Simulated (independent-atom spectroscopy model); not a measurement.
**X-ray reflectivity of CuO / SiO₂**

Simulated: specular X-ray reflectivity by Parratt recursion with Névot-Croce roughness and Henke factors; no beam divergence or background; θ is the grazing angle of incidence, not 2θ. Photon energy 8047.8 eV; layers from the top.

| layer | density (g/cm³) | thickness (nm) | roughness of its top (nm) |
| --- | --- | --- | --- |
| CuO | 5.96 | 32.6 | 0.48 |
| SiO₂ | 2.2 | substrate | 0.2 |

```csv
θ (°),log₁₀ R
0.08,0.00
0.11,-0.01
0.14,-0.01
0.17,-0.01
0.2,-0.01
0.23,-0.02
0.26,-0.02
0.29,-0.03
0.32,-0.06
0.35,-0.58
0.38,-0.65
0.41,-1.10
0.44,-1.65
0.47,-1.18
0.5,-1.60
0.53,-2.51
0.56,-1.70
0.59,-1.74
0.62,-2.45
0.65,-2.61
0.68,-2.06
0.71,-2.17
0.74,-2.92
0.77,-2.96
0.8,-2.41
0.83,-2.48
0.86,-3.14
0.89,-3.45
0.92,-2.75
0.95,-2.72
0.98,-3.22
1.01,-4.09
1.04,-3.11
1.07,-2.95
1.1,-3.28
1.13,-4.54
1.16,-3.54
1.19,-3.20
1.22,-3.36
1.25,-4.23
1.28,-4.11
1.31,-3.48
1.34,-3.48
1.37,-4.00
1.4,-5.09
1.43,-3.84
1.46,-3.64
1.49,-3.93
1.52,-5.32
1.55,-4.32
1.58,-3.86
1.61,-3.95
1.64,-4.65
1.67,-5.11
1.7,-4.16
1.73,-4.05
1.76,-4.43
1.79,-6.92
1.82,-4.58
1.85,-4.23
```

The reflectivity stays below one half from 0.35° on. Away from its ends the grid shows 12 minima deeper than 0.02 in log₁₀ R, and log₁₀ R is -4.2 at 1.85°.
